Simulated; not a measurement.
Input:

Input:
```yaml
crystal:
  lattice:
    - [1.5296462598, -5.5201785587, 0.0]
    - [1.5296462598, 5.5201785587, 0.0]
    - [0.0, 0.0, 3.1327597371]
  atoms:
    - { symbol: Si, position: [0.0, 0.0, 0.0] }
    - { symbol: Mo, position: [0.3633641954, 0.6366358046, 0.5] }
    - { symbol: Mo, position: [0.6366358046, 0.3633641954, 0.5] }
    - { symbol: B, position: [0.206262778, 0.793737222, 0.0] }
    - { symbol: B, position: [0.793737222, 0.206262778, 0.0] }
kpoints:
  mp_grid: { grid: [14, 14, 13] }
hamiltonian:
  xc: r2scan
  pseudopotentials: { kind: paw }
scf:
  occupations: { method: gaussian, width: 0.05 }
relax:
  f_tol: 0.002
  max_steps: 60
  cell: { stress_tol: 0.03 }
output: { eigenvalues: true }
```

Output (shortened):

```
Pseudopotential: Si, paw, valence charge 4
Pseudopotential: Mo, paw, valence charge 14
Pseudopotential: B, paw, valence charge 3
Functional definition: r2SCAN
Crystal: 5 atoms, lattice volume = 52.906 Å³
Basis set: ecut = 500 eV, 1351 PW (Γ), exchange–correlation on 180×180×96 points (64 copies of the dense FFT grid, shifted against one another)
Bands: 24, of which v1, the nominal top of the filled ones, is band 19 counted from 1 (18 counted from 0)
Symmetry: 8 space group operations
Space group: Cmmm (ITA 65), of the structure as read, at distance tolerance 3.8e-5 Å
k-points: 399 of 2548
SCF iter   1: F=—  HF=-10889.026000 eV  |F-HF|=—  |Δ(HF+E_count)|=         —  Δρ=1.01e-2  dr2=5.76e-2  dr2_τ=2.61e-1  ethr=1.77e-3  ⟨swp⟩=6.0  Hψ=44798  notcnv=0
preconditioner: auto → Kerker (q_TF=auto, 2.582 Å⁻¹)
SCF iter   2: F=—  HF=-10889.077416 eV  |F-HF|=—  |Δ(HF+E_count)|=   5.14e-2  Δρ=6.87e-3  dr2=2.76e-2  dr2_τ=3.28e-4  ethr=1.52e-4  ⟨swp⟩=2.0  Hψ=18836  notcnv=0  defer=316
SCF iter   3: F=—  HF=-10889.073222 eV  |F-HF|=—  |Δ(HF+E_count)|=   4.19e-3  Δρ=1.41e-3  dr2=8.49e-4  dr2_τ=1.89e-4  ethr=7.27e-5  ⟨swp⟩=2.0  Hψ=15146  notcnv=0  defer=316
SCF iter   4: F=—  HF=-10889.073103 eV  |F-HF|=—  |Δ(HF+E_count)|=   1.18e-4  Δρ=4.90e-4  dr2=1.07e-4  dr2_τ=1.80e-5  ethr=2.23e-6  ⟨swp⟩=2.0  Hψ=13406  notcnv=0  defer=316
SCF iter   5: F=—  HF=-10889.073099 eV  |F-HF|=—  |Δ(HF+E_count)|=   4.59e-6  Δρ=1.45e-4  dr2=1.57e-5  dr2_τ=1.42e-6  ethr=2.81e-7  ⟨swp⟩=2.0  Hψ=13206  notcnv=0  defer=316
SCF iter   6: F=—  HF=-10889.073097 eV  |F-HF|=—  |Δ(HF+E_count)|=   1.45e-6  Δρ=2.30e-5  dr2=4.22e-7  dr2_τ=3.35e-8  ethr=4.14e-8  ⟨swp⟩=2.0  Hψ=13146  notcnv=0  defer=316
SCF iter   7: F=-10889.073097 eV  HF=-10889.073097 eV  |F-HF|=9.31e-10  |Δ(HF+E_count)|=   2.00e-8  Δρ=4.48e-6  dr2=1.06e-8  dr2_τ=7.50e-10  ethr=2.63e-10  ⟨swp⟩=8.2  Hψ=42919  notcnv=0
SCF 1 converged in 7 iterations: F = -10889.073097 eV  dr2 = 1.06e-8
relax step   1: F+E_penalty+E_count = -10889.07309730 eV  Δ(F+E_penalty+E_count) = +0.000e0 eV  max|allowed force component| = 1.683e-2 eV/Å  Δτ_max = 0.0000 Å  P = +0.048 GPa  Ω = 52.906 Å³  (7 SCF iters, dr2 threshold 1.00e-7 eV, accepted)
Crystal: 5 atoms, lattice volume = 52.915 Å³
iter 1 solved again at ethr=1.64e-7 eV; its pass at ethr=3.10e-3 eV (dr2=6.22e-5 eV) is discarded
SCF iter   1: F=—  HF=-10889.073103 eV  |F-HF|=—  |Δ(HF+E_count)|=         —  Δρ=3.31e-4  dr2=7.24e-5  dr2_τ=2.41e-4  ethr=1.64e-7  ⟨swp⟩=3.2  Hψ=52393  notcnv=0
preconditioner: auto → Kerker (q_TF=auto, 2.582 Å⁻¹)
SCF iter   2: F=—  HF=-10889.073305 eV  |F-HF|=—  |Δ(HF+E_count)|=   2.02e-4  Δρ=1.72e-4  dr2=1.73e-5  dr2_τ=6.78e-7  ethr=1.64e-7  ⟨swp⟩=2.0  Hψ=16330  notcnv=0
SCF iter   3: F=—  HF=-10889.073303 eV  |F-HF|=—  |Δ(HF+E_count)|=   1.38e-6  Δρ=5.44e-5  dr2=1.85e-6  dr2_τ=1.70e-7  ethr=4.55e-8  ⟨swp⟩=2.6  Hψ=13826  notcnv=0
SCF iter   4: F=-10889.073303 eV  HF=-10889.073303 eV  |F-HF|=5.55e-9  |Δ(HF+E_count)|=   1.72e-7  Δρ=1.15e-5  dr2=5.04e-8  dr2_τ=4.00e-9  ethr=1.32e-9  ⟨swp⟩=5.6  Hψ=39542  notcnv=0
SCF 2 converged in 4 iterations: F = -10889.073303 eV  dr2 = 5.04e-8
relax step   2: F+E_penalty+E_count = -10889.07330326 eV  Δ(F+E_penalty+E_count) = -2.060e-4 eV  max|allowed force component| = 7.465e-3 eV/Å  Δτ_max = 0.0008 Å  P = +0.021 GPa  Ω = 52.915 Å³  energy of the carried Pulay correction = -3.129e-6 eV  (4 SCF …
Crystal: 5 atoms, lattice volume = 52.920 Å³
iter 1 solved again at ethr=1.12e-8 eV; its pass at ethr=3.10e-3 eV (dr2=4.25e-6 eV) is discarded
SCF iter   1: F=—  HF=-10889.073312 eV  |F-HF|=—  |Δ(HF+E_count)|=         —  Δρ=9.77e-5  dr2=5.23e-6  dr2_τ=2.57e-5  ethr=1.12e-8  ⟨swp⟩=3.1  Hψ=51970  notcnv=0
preconditioner: auto → Kerker (q_TF=auto, 2.582 Å⁻¹)
SCF iter   2: F=—  HF=-10889.073333 eV  |F-HF|=—  |Δ(HF+E_count)|=   2.05e-5  Δρ=5.14e-5  dr2=1.18e-6  dr2_τ=5.28e-8  ethr=1.12e-8  ⟨swp⟩=2.0  Hψ=17018  notcnv=0
SCF iter   3: F=—  HF=-10889.073333 eV  |F-HF|=—  |Δ(HF+E_count)|=   5.95e-8  Δρ=1.46e-5  dr2=1.27e-7  dr2_τ=1.03e-8  ethr=3.11e-9  ⟨swp⟩=2.4  Hψ=14059  notcnv=0
SCF iter   4: F=-10889.073333 eV  HF=-10889.073333 eV  |F-HF|=5.78e-10  |Δ(HF+E_count)|=   1.39e-8  Δρ=3.97e-6  dr2=7.19e-9  dr2_τ=4.58e-10  ethr=1.46e-10  ⟨swp⟩=4.4  Hψ=32267  notcnv=0
SCF 3 converged in 4 iterations: F = -10889.073333 eV  dr2 = 7.19e-9
relax step   3: F+E_penalty+E_count = -10889.07333287 eV  Δ(F+E_penalty+E_count) = -2.961e-5 eV  max|allowed force component| = 4.964e-3 eV/Å  Δτ_max = 0.0004 Å  P =  0.000 GPa  Ω = 52.920 Å³  energy of the carried Pulay correction = -4.675e-6 eV  (4 SCF …
Crystal: 5 atoms, lattice volume = 52.922 Å³
iter 1 solved again at ethr=3.01e-10 eV; its pass at ethr=3.10e-3 eV (dr2=1.15e-7 eV) is discarded
SCF iter   1: F=—  HF=-10889.073333 eV  |F-HF|=—  |Δ(HF+E_count)|=         —  Δρ=1.38e-5  dr2=1.18e-7  dr2_τ=1.95e-7  ethr=3.01e-10  ⟨swp⟩=2.0  Hψ=48865  notcnv=0
preconditioner: auto → Kerker (q_TF=auto, 2.582 Å⁻¹)
SCF iter   2: F=—  HF=-10889.073333 eV  |F-HF|=—  |Δ(HF+E_count)|=   1.04e-7  Δρ=8.23e-6  dr2=4.19e-8  dr2_τ=5.52e-10  ethr=3.01e-10  ⟨swp⟩=2.0  Hψ=14601  notcnv=0
SCF iter   3: F=—  HF=-10889.073333 eV  |F-HF|=—  |Δ(HF+E_count)|=   1.10e-8  Δρ=1.60e-6  dr2=1.83e-9  dr2_τ=2.79e-10  ethr=1.10e-10  ⟨swp⟩=2.0  Hψ=13010  notcnv=0
SCF iter   4: F=-10889.073333 eV  HF=-10889.073333 eV  |F-HF|=2.18e-11  |Δ(HF+E_count)|=  2.18e-10  Δρ=6.18e-7  dr2=1.94e-10  dr2_τ=1.10e-11  ethr=4.05e-12  ⟨swp⟩=4.0  Hψ=30740  notcnv=0
SCF 4 converged in 4 iterations: F = -10889.073333 eV  dr2 = 1.94e-10
relax step   4: F+E_penalty+E_count = -10889.07333322 eV  Δ(F+E_penalty+E_count) = -3.495e-7 eV  max|allowed force component| = 3.870e-3 eV/Å  Δτ_max = 0.0001 Å  P = -0.007 GPa  Ω = 52.922 Å³  energy of the carried Pulay correction = -5.259e-6 eV  (4 SCF …
Crystal: 5 atoms, lattice volume = 52.922 Å³
iter 1 solved again at ethr=1.85e-9 eV; its pass at ethr=3.10e-3 eV (dr2=7.04e-7 eV) is discarded
SCF iter   1: F=—  HF=-10889.073334 eV  |F-HF|=—  |Δ(HF+E_count)|=         —  Δρ=3.09e-5  dr2=7.11e-7  dr2_τ=5.15e-7  ethr=1.85e-9  ⟨swp⟩=2.5  Hψ=47021  notcnv=0
preconditioner: auto → Kerker (q_TF=auto, 2.582 Å⁻¹)
SCF iter   2: F=—  HF=-10889.073334 eV  |F-HF|=—  |Δ(HF+E_count)|=   2.21e-8  Δρ=1.85e-5  dr2=2.51e-7  dr2_τ=2.99e-9  ethr=1.85e-9  ⟨swp⟩=1.9  Hψ=12037  notcnv=0
SCF iter   3: F=—  HF=-10889.073334 eV  |F-HF|=—  |Δ(HF+E_count)|=   7.67e-8  Δρ=2.96e-6  dr2=6.56e-9  dr2_τ=2.25e-9  ethr=6.60e-10  ⟨swp⟩=2.0  Hψ=13262  notcnv=0
SCF iter   4: F=-10889.073334 eV  HF=-10889.073334 eV  |F-HF|=5.09e-11  |Δ(HF+E_count)|=   1.72e-9  Δρ=7.17e-7  dr2=1.97e-10  dr2_τ=1.13e-11  ethr=2.46e-12  ⟨swp⟩=5.0  Hψ=34401  notcnv=0
SCF 5 converged in 4 iterations: F = -10889.073334 eV  dr2 = 1.97e-10
relax step   5: F+E_penalty+E_count = -10889.07333428 eV  Δ(F+E_penalty+E_count) = -1.058e-6 eV  max|allowed force component| = 6.266e-4 eV/Å  Δτ_max = 0.0003 Å  P = -0.002 GPa  Ω = 52.922 Å³  energy of the carried Pulay correction = -5.379e-6 eV  (4 SCF …
Crystal: 5 atoms, lattice volume = 52.922 Å³
iter 1 solved again at ethr=2.92e-8 eV; its pass at ethr=3.10e-3 eV (dr2=1.11e-5 eV) is discarded
SCF iter   1: F=—  HF=-10889.073339 eV  |F-HF|=—  |Δ(HF+E_count)|=         —  Δρ=1.89e-5  dr2=4.60e-9  dr2_τ=1.20e-8  ethr=2.92e-8  ⟨swp⟩=3.8  Hψ=72445  notcnv=0
preconditioner: auto → Kerker (q_TF=auto, 2.582 Å⁻¹)
SCF iter   2: F=—  HF=-10889.073339 eV  |F-HF|=—  |Δ(HF+E_count)|=   5.21e-7  Δρ=9.56e-6  dr2=1.24e-9  dr2_τ=1.19e-8  ethr=1.21e-11  ⟨swp⟩=2.5  Hψ=17726  notcnv=0
SCF iter   3: F=—  HF=-10889.073339 eV  |F-HF|=—  |Δ(HF+E_count)|=   1.78e-7  Δρ=4.28e-7  dr2=4.63e-11  dr2_τ=2.80e-11  ethr=3.27e-12  ⟨swp⟩=2.0  Hψ=13816  notcnv=0
SCF iter   4: F=-10889.073339 eV  HF=-10889.073339 eV  |F-HF|=1.27e-11  |Δ(HF+E_count)|=  1.42e-10  Δρ=1.35e-7  dr2=3.54e-12  dr2_τ=1.85e-12  ethr=1.00e-12  ⟨swp⟩=6.5  Hψ=42627  notcnv=0
SCF 6 converged in 4 iterations: F = -10889.073339 eV  dr2 = 3.54e-12
relax step   6: F+E_penalty+E_count = -10889.07333944 eV  Δ(F+E_penalty+E_count) = -5.166e-6 eV  max|allowed force component| = 6.194e-4 eV/Å  Δτ_max = 0.0000 Å  P = -0.002 GPa  Ω = 52.922 Å³  stress off target by 6.05e-3 GPa  SCF on the basis re-selected at …
basis re-selected at this cell: Δ(F+E_penalty+E_count) = -5.166e-6 eV, ΔP = +0.000 GPa vs the last step
the relaxation is at rest under the 8 symmetry operations that the run kept from its start: a minimum is not shown …
SCF converged after 4 iterations
Stability not checked: this state was not tested for a lower state beside it, because too few of the mixer's solves of this state at the end of the SCF gave a …
Free energy (F): -10889.073339 eV
Harris-Foulkes:  -10889.073339 eV  (|F-HF|=1.27e-11)
Internal energy: -10889.071142 eV  (E = F + TS)
E sigma→0 (E₀):  -10889.072241 eV
Entropy (-TS):   -0.002197 eV (-0.439 meV/atom)
Fermi energy:    18.768666 eV
--- Per-component energies (eV) ---
  E_band       = -97.367002
  E_kinetic    = 1030.739651
  E_local      = -1947.882099  (includes V_loc(G=0)·N_el)
  E_nonlocal   = 329.254208
  E_hartree    = 700.548743
  E_xc         = -476.452889
  E_vxc        = -653.283271  (∫ρ·V_xc dr)
  E_paw        = -7114.468208  (= ΣΔE_a)
  E_vpaw       = -297.831656  (= ΣTr[D̂ρ^β])
  E_aug_tail   = 0.000021  (compensation charges beyond the density's cutoff)
  E_vtau       = 40.538677  (kinetic-family band-sum trace: ∫τ·v_τ [+ j·A + Jᵃ·Aᵃ] dr)
  E_ewald      = -3410.254845
  E_core_change = -0.555724  (= ΣΔE_core)
  E_smearing   = -0.002197  (= −TS)
  E_closure    =  0.000000  (closes the sum)
  Σ components = -10889.073339   (vs F -10889.073339, Δ=0.00e0)
  [band-id]    e_kinetic+e_local+e_nonlocal+2·e_hartree+e_vxc+e_vpaw+e_augmentation_tail+e_vtau = -97.366983   (vs E_band -97.367002, Δ=1.86e-5)
--- Forces (eV/Å), atoms counted from 1 ---
  atom   1  Si     0.00000000     0.00000000     0.00000000
  atom   2  Mo     0.00000000     0.00016100     0.00000000
  atom   3  Mo     0.00000000    -0.00016100     0.00000000
  atom   4  B      0.00000000    -0.00061940     0.00000000
  atom   5  B      0.00000000     0.00061940     0.00000000
  max |Σ_I F_I| component: 7.37e-18 eV/Å
--- Stress (GPa, compression-positive) ---
       -0.006046       0.000000       0.000000
        0.000000      -0.004517       0.000000
        0.000000       0.000000       0.004152
  P = ⅓ Tr σ = -0.0021 GPa (-0.021 kbar)
--- Band table (eV; the first three rows and the last of 399) ---
  k-point 0: bands = ["-44.3308", "-44.2518", "-18.0437", "-17.7022", "-17.6021", "-17.5878", "-17.4931", "-17.3831", "4.3232", "8.9064", "9.0321", "14.0610", "14.3545", "14.3715", "14.6457", "14.7187", "17.9458", "18.6982", "19.0446", "19.3978", "19.6051", …
  k-point 1: bands = ["-44.3292", "-44.2503", "-18.0402", "-17.7248", "-17.6222", "-17.5854", "-17.4911", "-17.3812", "4.4279", "8.9610", "9.0206", "13.9581", "14.3180", "14.3841", "14.6846", "14.7878", "17.9260", "18.6424", "18.6955", "19.1386", "19.2607", …
  k-point 2: bands = ["-44.3247", "-44.2460", "-18.0305", "-17.7868", "-17.6773", "-17.5788", "-17.4856", "-17.3761", "4.7303", "8.7755", "9.3523", "13.5673", "14.1566", "14.5069", "14.7632", "14.9953", "17.7415", "18.2475", "18.5900", "18.6079", "18.7689", …
  k-point 398: bands = ["-44.2830", "-44.2451", "-18.0453", "-17.9744", "-17.7707", "-17.5732", "-17.5673", "-17.4374", "6.5972", "8.4433", "11.3401", "11.9170", "13.0973", "13.5570", "14.2802", "14.7394", "16.7807", "17.1702", "17.2891", "20.3390", …
--- Relaxed structure (5 steps of the walk, 5 accepted, 1 SCFs on fresh bases) ---
  F+E_penalty+E_count = -10889.07333944 eV   max|allowed force component| = 6.194e-4 eV/Å   (the final SCF, on the basis selected at the relaxed cell)
  cell:  # Å, volume = 52.9221 Å³
    - [1.5272696426077708, -5.527676855952906, 0.0]
    - [1.5272696426077708, 5.527676855952906, 0.0]
    - [1.8156579463708045e-19, 0.0, 3.1343563191984947]
  atoms:
    - { symbol: Si, position: [0.0, 0.0, 4.936529911607586e-58] }
    - { symbol: Mo, position: [0.3633945197934313, 0.6366054802065687, 0.49999999999999994] }
    - { symbol: Mo, position: [0.6366054802065687, 0.3633945197934313, 0.49999999999999994] }
    - { symbol: B, position: [0.2062620815240938, 0.7937379184759061, 0.0] }
    - { symbol: B, position: [0.7937379184759061, 0.2062620815240938, 0.0] }
```

Cost: around 7 core-minutes (rough) on shared cores.

The start of the workflow was typed in or built on a structure type; neither database checked (COD, Materials Project) lists it. Its standing as an ambient phase is unchecked. Symmetry was held in the r²SCAN relaxation; its stability against distortions is not shown here. The run is not spin-polarised. Spin–orbit coupling is left out wherever it is not named.

Potentials: the later of the program's two PAW sets.

The program is a plane-wave DFT code.
